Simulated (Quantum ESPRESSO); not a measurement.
```xyz
3
Lattice="3.6011 0.0000 0.0000 -1.8005 3.1186 0.0000 0.0000 0.0000 16.6000" Properties=species:S:1:pos:R:3 pbc="T T T"
Te     0.0000     0.0000     1.7684
Te     0.0000     0.0000    -1.7684
W      1.8005     1.0395     0.0000
```

The PBEsol cell relaxed from Materials Project entry mp-1019322 was given a biaxial strain of +3 % in the plane, and the atoms were relaxed again, with the Coulomb interaction truncated along z.

Question: What does norm-conserving PBE (stringent potentials; Quantum ESPRESSO, 107 Ry, scalar-relativistic) give for the electronic structure near the Fermi level?

Answer: The PBE gap is direct, 0.89 eV at K. The valence-band maximum lies 4.73 eV below the vacuum level. Without spin-orbit coupling, band edges of such heavy elements can be off by tenths of an eV.

This is a model layer cut from the bulk structure; whether it is stable on its own was not checked.
